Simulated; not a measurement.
### Question
TiBr₂ (CdI2 type, space group No. 164) is relaxed with plane-wave PAW PBE. What lattice parameters of the conventional cell result?

### Answer
a = 3.502 Å, c = 7.627 Å.

### Question
Give the free coordinates with the occupied sites.

### Answer
In one choice of origin and axes:

```csv
atom,site,symmetry,x,y,z
Br,2d,3m.,0.3333,0.6667,0.2216
Ti,1a,-3m.,0.0000,0.0000,0.0000
```

### Question
Is it a metal or does it have a gap at this level?

### Answer
No gap at this level.

Space group P-3m1 (CdI2 type). The workflow started from an entry of the Crystallography Open Database (COD). Its standing as an ambient phase is unchecked. Symmetry was held in the PBE relaxation; its stability against distortions is not shown here. The run is not spin-polarised. A crystal of weakly bound layers computed without a dispersion correction: the cell and the soft elastic constants depend strongly on that. Scalar-relativistic: spin–orbit coupling is off unless named, which matters more the heavier the elements.

Potentials: the later of the program's two PAW sets.
